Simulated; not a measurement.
CdSe (rock salt, Fm-3m) at seven volumes, PBE (plane waves, PAW), scaled uniformly. One row is withheld.

```csv
V (Å³/atom),P (GPa)
21.482,7.12
22.190,?
22.898,1.97
23.607,-0.01
24.315,-1.66
25.023,-3.04
25.731,-4.21
```

Fit the shown pressures and predict the withheld one.

P = (3/2)B₀(x^(7/2) − x^(5/2))[1 + (3/4)(B′ − 4)(x − 1)] with x = (V₀/V)^(2/3). Least squares on the six rows gives V₀ = 23.605 Å³/atom, B₀ = 60.1 GPa, B′ = 4.85. At V = 22.190, x = 1.0421 and P = 4.32 GPa. The run itself gave 4.32 GPa.

This is a known high-pressure phase of the composition, computed here at zero pressure and temperature. The cell was relaxed with PBE under the symmetry of its start; of distortions, only those at the zone centre were tested.

Potentials: the later of the program's two PAW sets.
